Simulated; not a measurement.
The calculation used an electronic-structure code, DFT PBE, scalar-relativistic, plane waves, PAW. Cutoff 420 eV, Γ-centred meshes of about 0.25 Å⁻¹ or finer for metals and 0.3 Å⁻¹ for insulators (2π included), Gaussian smearing. Collinear spin where magnetic atoms keep a moment.

A search for Yb2SF4 relaxed 21 candidates briefly (structure types from databases with the species swapped and random cells on Wyckoff sites, of up to 7 atoms) and refined the best few, then tested the leader with opposed magnetic orders.

Energies over the elements count from the elements' standard structures at the same level (F₂ as a molecule), with no fitted energy shifts.

Question: Which structure came out lowest?

Answer: Space group P-4m2 (No. 115), tetragonal, a = 3.510 Å, c = 8.321 Å. Around Yb lie 8 F at 2.37–2.50 Å and 2 S at 3.11 Å; S is surrounded by 4 F at 2.87 Å, 4 Yb at 3.11 Å and 4 S at 3.51 Å; F on a site of symmetry 2mm is surrounded by 4 Yb at 2.50 Å, 4 F at 2.58 Å and 2 S at 2.87 Å; F on a site of symmetry -4m2 is surrounded by 4 Yb at 2.37 Å and 8 F at 2.48–2.58 Å; F on a second site of symmetry -4m2 is surrounded by 4 Yb at 2.37 Å and 8 F at 2.48–2.58 Å. It came from a cell built on the sites of a database cell of La2CoSb4 (P-4m2). The next of the refined candidates lies 95 meV/atom higher. Its energy over the elements is −2.91 eV/atom, and it has no gap on the mesh, with ferromagnetic moments up to 0.5 μB. Its phonons weren't computed.

```xyz
7
Lattice="3.5101 0.0000 0.0000 0.0000 3.5101 0.0000 0.0000 0.0000 8.3213" Properties=species:S:1:pos:R:3 pbc="T T T"
Yb    1.7551    0.0000    5.7566
Yb    0.0000    1.7551    2.5647
S     1.7551    1.7551    0.0000
F     1.7551    0.0000    2.2658
F     0.0000    1.7551    6.0555
F     1.7551    1.7551    4.1607
F     0.0000    0.0000    4.1607
```

It is the lowest that this search found, not a proven ground state; larger cells weren't tried, and a mixture of other phases may lie lower. No Hubbard U is applied to the open shell of Yb. The reference form of S is held partly by dispersion forces, which this level lacks. In such compounds a missing gap is often an artefact of a semilocal functional without U, since the open shell pins the Fermi level. The runs of the search kept here took about 210 CPU minutes on Arm Neoverse V1, a shared host. Some candidate types were left out of the draw beforehand, so a known form may be missing.
